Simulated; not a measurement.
CeO2:
```xyz
3
Lattice="0.0000 2.7187 2.7187 2.7187 0.0000 2.7187 2.7187 2.7187 0.0000" Properties=species:S:1:pos:R:3 pbc="T T T"
Ce     0.0000     0.0000     0.0000
O      4.0780     4.0780     4.0780
O      1.3593     1.3593     1.3593
```

Relaxed with r²SCAN. Special points in fractions of this cell's reciprocal vectors: Γ (0.000, 0.000, 0.000); X (0.500, 0.000, 0.500); U (0.625, 0.250, 0.625); K (0.375, 0.375, 0.750); L (0.500, 0.500, 0.500); W (0.500, 0.250, 0.750).

Problem. List the band energies nearest the valence-band maximum at these points for DFT-r²SCAN with PAW potentials.

Solution. In eV from the valence-band maximum; about four levels below and three above (degenerate sets whole), none deeper than 8.9 eV; points with the same levels are listed once.

| k | below | above |
|---|---|---|
| Γ | -3.90 -3.90 -3.90 -0.60 -0.60 -0.60 | 2.60 2.60 2.60 |
| X | -1.23 -1.23 -0.82 -0.82 -0.61 | 2.33 2.35 2.35 |
| U | -1.43 -1.32 -0.76 -0.34 | 2.28 2.39 2.49 |
| L | -1.32 -1.21 -0.79 -0.79 | 2.20 2.42 2.42 |
| W | -1.08 -1.08 -0.73 -0.69 | 2.27 2.41 2.41 |

Space group Fm-3m (fluorite). The r²SCAN relaxation started from an orthorhombic brookite-type cell and turned into fluorite; phonons on a q-mesh show no instability. The workflow began spin-polarised and lost its moments. The volume moved by -22 % from that brookite-type start. The 4f shell is in the valence. No Hubbard U is applied. Scalar-relativistic: spin–orbit coupling is off unless named, which matters more the heavier the elements.

Potentials: the later of the program's two PAW sets.
